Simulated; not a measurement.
Q: Each is relaxed and computed with plane-wave PAW r²SCAN. Which is the only metal?
A. Ca3SbP, anti-perovskite
B. InP, zinc blende
C. CeP2Ru2, I4/mmm (Ce on 2a, P on 4e, Ru on 4d)
D. GaP, wurtzite

A: C, CeP2Ru2, I4/mmm (Ce on 2a, P on 4e, Ru on 4d). CeP2Ru2: metal; GaP: gap 1.74 eV (direct); InP: gap 1.03 eV (direct); Ca3SbP: gap 1.04 eV (direct). The 4f shell is in the valence, and the state reached may lie above the lowest one. Spin orders computed, not proven ground states: CeP2Ru2, I4/mmm (Ce on 2a, P on 4e, Ru on 4d) ferromagnetic. Not the usual ambient phase: GaP, wurtzite. Standing as an ambient phase not checked: CeP2Ru2, I4/mmm (Ce on 2a, P on 4e, Ru on 4d); Ca3SbP, anti-perovskite. All cells were relaxed under the symmetry of their starts (and spin orders); stability against distortions was not tested throughout. No Hubbard U is applied. Scalar-relativistic: spin–orbit coupling is off unless named, which matters more the heavier the elements.

Potentials: the later of the program's two PAW sets.
